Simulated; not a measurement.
Relaxed hypothetical Re₂B (space group P4/nmm):

```
Re2B
1.0
    3.48660     0.00000     0.00000
    0.00000     3.48660     0.00000
    0.00000     0.00000     5.90785
Re B
4 2
Cartesian
  0.00000   0.00000   0.00000
  1.74330   1.74330   0.00000
  1.74330   0.00000   2.06044
  0.00000   1.74330   3.84741
  1.74330   0.00000   4.20327
  0.00000   1.74330   1.70458
```

The atoms are displaced by Q × the pattern below (from a DFPT mode at Γ, largest move 1; Q in Å), at fixed cell.

| atom | x | y | z |
|---|---|---|---|
| Re1 | 0.000 | 0.000 | -0.018 |
| Re2 | 0.000 | 0.000 | -0.018 |
| Re3 | 0.000 | 0.000 | -0.040 |
| Re4 | 0.000 | 0.000 | -0.040 |
| B5 | 0.000 | 0.000 | 1.000 |
| B6 | 0.000 | 0.000 | 1.000 |

Level of theory: LDA (plane waves to 420 eV, PAW, scalar-relativistic). k mesh 13×13×8 (Γ-centred), Fermi-Dirac smearing 0.05 eV. With partly filled bands, energies and forces of such displacements shift with the k mesh and the smearing. Re2B is run without spin polarisation. Re2B was placed on the given prototype; in this space group it isn't among the measured cells at hand, so it is a hypothetical phase, unless it forms under other conditions. Re2B was relaxed with its symmetry unable to fall. Spin-orbit coupling is left out, though Re is heavy.

```
Q (Å)   −dE/dQ from forces (eV/Å)
------  -------------------------
-0.100                      3.117
-0.083                      2.584
-0.067                      2.058
-0.050                      1.538
-0.033                      1.023
-0.017                      0.511
0.000                       0.000
0.017                      -0.511
0.033                      -1.023
0.050                      -1.538
0.067                      -2.058
0.083                      -2.584
0.100                      -3.117
```

Q: What harmonic wavenumber does the curvature at Q = 0 give?

A: 611 cm⁻¹. E″ = 30.64 eV/Å², M = Σ mᵢ|uᵢ|² = 22.3 u, ν̃ = 521.5·√(|E″|/M).

(For displaced atoms, the force is minus the slope of the energy, and its curvature is a force constant, which sets phonon frequencies.)
